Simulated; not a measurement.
**Straining YIn**

All numbers below come from an electronic-structure code, DFT PBEsol, scalar-relativistic, plane waves, PAW. (420 eV cutoff, 14×14×14 k-mesh, Gaussian smearing of 0.10 eV, no spin polarisation)

The relaxed crystal:

```xyz
2
Lattice="3.7062 0.0000 0.0000 0.0000 3.7062 0.0000 0.0000 0.0000 3.7062" Properties=species:S:1:pos:R:3 pbc="T T T"
Y     1.8531    1.8531    1.8531
In    0.0000    0.0000    0.0000
```

Deformation: biaxial strain in the a-b plane, with the length and tilt of c and the atoms relaxed, all within the symmetry that the strain leaves. Energies are extrapolated to zero smearing. Stress is positive in compression, on the Cartesian axes of the cell above. 

| strain (%) | ΔE (meV/atom) | a (Å) | b (Å) | c (Å) | σxx (GPa) | σyy (GPa) | σzz (GPa) |
| --- | --- | --- | --- | --- | --- | --- | --- |
| -3.0 | 1.8 | 3.595 | 3.595 | 3.948 | -0.27 | -0.27 | -0.01 |
| -2.0 | 1.4 | 3.632 | 3.632 | 3.841 | 0.42 | 0.42 | 0.00 |
| -1.0 | 0.3 | 3.669 | 3.669 | 3.771 | 0.22 | 0.22 | 0.00 |
| +0.0 | 0.0 | 3.706 | 3.706 | 3.706 | -0.05 | -0.05 | -0.05 |
| +1.0 | 0.6 | 3.743 | 3.743 | 3.646 | -0.40 | -0.40 | 0.01 |
| +2.0 | 2.6 | 3.780 | 3.780 | 3.597 | -0.94 | -0.94 | 0.00 |
| +3.0 | 6.5 | 3.817 | 3.817 | 3.553 | -1.54 | -1.54 | 0.00 |

Wall times with 2 atoms in the input, where recorded: PBEsol single point, 5.4 s on one thread of Arm Neoverse V1; PBEsol cell relaxation (6 runs), 48 to 60 s each on one thread of Intel Xeon Platinum 8259CL (Skylake/Cascade Lake). This isn't a like-for-like benchmark. The hosts were shared with other jobs. The program was a development build.
